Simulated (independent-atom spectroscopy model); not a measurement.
**Li₂Al: microprobe k-ratios**

Material: Li₂Al, density 1.382 g/cm³ (from a DFT-relaxed cell). Simulated microprobe data: single-scattering Monte Carlo (8000 tracks, Dirac elastic cross sections, Joy-Luo stopping), k-ratios against notional pure-element standards, absorption on the way out, no fluorescence or Coster-Kronig feeding. H to Be give no line.

Beam 15 keV at normal incidence, take-off angle 40°.

```
 line  mass share (%)  k-ratio  k / mass fraction  escaping fraction  mean depth (nm)
Al Kα            66.0    0.649               0.98               0.91             1500
```

Run: 0.61 s of CPU time on 1 thread of Intel(R) Xeon(R) Processor @ 2.60GHz (shared host), peak memory 0.87 GiB. The time includes the standards where they had not yet been cached.
